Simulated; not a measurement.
Eu:
```cif
data_Eu
_chemical_formula_sum 'Eu1'
_space_group_name_H-M_alt 'P 1'
_space_group_IT_number 1
_cell_length_a 3.55484
_cell_length_b 3.55484
_cell_length_c 3.55484
_cell_angle_alpha 109.471
_cell_angle_beta 109.471
_cell_angle_gamma 109.471
loop_
_space_group_symop_operation_xyz
  'x, y, z'
loop_
_atom_site_label
_atom_site_type_symbol
_atom_site_fract_x
_atom_site_fract_y
_atom_site_fract_z
_atom_site_occupancy
Eu1 Eu 0.00000 0.00000 0.00000 1
```
Starting moments (μB, in the order of the atoms Eu): 7.2.

Relaxed with LDA.

**Question.** Which orbitals make up the states near the Fermi level in LDA in a plane-wave PAW code?

**Answer.** Within 0.5 eV of the Fermi level: Eu 4f 80 %, Eu 5d 18 %. Projections are on Löwdin-orthogonalised atomic valence shells; empty p or d shells of many metals are not among them.

**Question.** Tabulate the density of states.

**Answer.** States/eV per cell of 1 atom, in 0.25 eV bins, energy from the Fermi level.

| E (eV) | total | Eu 4f | Eu 5d | Eu 6s |
|---|---|---|---|---|
| -4.60 | 0.00 | 0.00 | 0.00 | 0.00 |
| -4.35 | 0.02 | 0.00 | 0.00 | 0.02 |
| -4.10 | 0.04 | 0.00 | 0.00 | 0.03 |
| -3.85 | 0.05 | 0.00 | 0.00 | 0.05 |
| -3.60 | 0.09 | 0.00 | 0.00 | 0.07 |
| -3.35 | 0.12 | 0.00 | 0.01 | 0.10 |
| -3.10 | 0.15 | 0.00 | 0.02 | 0.12 |
| -2.85 | 0.18 | 0.00 | 0.03 | 0.13 |
| -2.60 | 0.22 | 0.00 | 0.05 | 0.15 |
| -2.35 | 0.27 | 0.00 | 0.08 | 0.17 |
| -2.10 | 0.37 | 0.00 | 0.15 | 0.19 |
| -1.85 | 0.60 | 0.01 | 0.34 | 0.21 |
| -1.60 | 0.65 | 0.02 | 0.39 | 0.20 |
| -1.35 | 0.87 | 0.05 | 0.59 | 0.19 |
| -1.10 | 1.41 | 0.18 | 0.98 | 0.19 |
| -0.85 | 1.43 | 0.45 | 0.79 | 0.14 |
| -0.60 | 11.91 | 10.85 | 0.89 | 0.12 |
| -0.35 | 16.23 | 15.18 | 0.87 | 0.13 |
| -0.10 | 1.54 | 0.52 | 0.91 | 0.07 |
| 0.15 | 1.30 | 0.18 | 1.06 | 0.03 |
| 0.40 | 1.63 | 0.18 | 1.38 | 0.02 |
| 0.65 | 1.52 | 0.13 | 1.29 | 0.04 |
| 0.90 | 2.01 | 0.11 | 1.71 | 0.10 |
| 1.15 | 2.47 | 0.12 | 2.08 | 0.15 |
| 1.40 | 1.97 | 0.10 | 1.65 | 0.10 |
| 1.65 | 1.87 | 0.12 | 1.48 | 0.14 |
| 1.90 | 1.18 | 0.10 | 0.93 | 0.07 |
| 2.15 | 0.78 | 0.09 | 0.59 | 0.03 |
| 2.40 | 0.60 | 0.08 | 0.49 | 0.01 |
| 2.65 | 0.66 | 0.09 | 0.54 | 0.02 |
| 2.90 | 1.00 | 0.21 | 0.73 | 0.03 |
| 3.15 | 1.35 | 0.42 | 0.86 | 0.03 |
| 3.40 | 2.05 | 1.00 | 0.96 | 0.03 |
| 3.65 | 3.84 | 2.71 | 1.01 | 0.05 |
| 3.90 | 7.88 | 6.75 | 0.97 | 0.05 |
| 4.15 | 12.99 | 11.98 | 0.94 | 0.02 |
| 4.40 | 3.36 | 2.40 | 0.89 | 0.04 |
| 4.65 | 2.15 | 0.50 | 1.46 | 0.15 |
| 4.90 | 3.26 | 0.56 | 2.34 | 0.25 |

Space group Im-3m (bcc (W type)). The LDA relaxation kept the symmetry of its start. The final state is ferromagnetic, chosen from 3 collinear starts compared on coarse meshes (ties went to the first, and starts can fall back to one state), not a proven ground state. Textbook magnetic order: helical. The volume lies over 15 % below that of the usual cell of this phase: another minimum, or an error of the functional. The 4f shell is in the valence, and the state reached may lie above the lowest one. No Hubbard U is applied. Spin–orbit coupling is left out wherever it is not named.

Potentials: the later of the program's two PAW sets.
